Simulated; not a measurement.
## Rigid cleavage in Ti3B4

All numbers below come from an electronic-structure code, DFT PBE, scalar-relativistic, plane waves, PAW. Settings: plane waves to 420 eV, k-mesh 13×12×3 (Γ-centred), Gaussian smearing 0.15 eV. No spin polarisation. Energies are free energies at this smearing, counted from the undisturbed cell; pressure is positive in compression.

Zero of the scan (relaxed at this level; it needn't be the usual structure):

```
Ti B
1.0
    -3.03932    0.00000    0.00000
     0.00000   -3.26112    0.00000
     0.00000    0.00000   13.74700
Ti B
6 8
Direct
  0.00000 0.50000 0.52672
  0.50000 0.00000 0.02672
  0.50000 0.00000 0.65638
  0.00000 0.50000 0.15638
  0.50000 0.50000 0.34155
  0.00000 0.00000 0.84155
  0.00000 0.50000 0.70987
  0.50000 0.00000 0.20987
  0.50000 0.00000 0.47323
  0.00000 0.50000 0.97323
  0.50000 0.50000 0.77720
  0.00000 0.00000 0.27720
  0.50000 0.50000 0.90590
  0.00000 0.00000 0.40590
```

The cut lies on the cell's a–b face, a (0 0 1) plane (indices in the standard cell, whose axes needn't be the Cartesian ones shown) of area 9.91 Å², between layers 0.74 Å apart. Vector c is lengthened by d along the normal with the atoms' Cartesian places fixed: one unrelaxed cut a cell. The cell is metallic on the mesh throughout.

```
d (Å) energy (J/m²)
-0.30           1.19
-0.15           0.26
 0.00           0.00
 0.25           0.52
 0.50           1.67
 0.75           3.02
 1.00           4.35
 1.50           6.53
 2.00           7.92
 3.00           9.29
 4.50           9.87
 6.00           9.95
```

Cost: 12 runs of about 18 core-minutes in all, on Arm Neoverse V2 (shared hosts).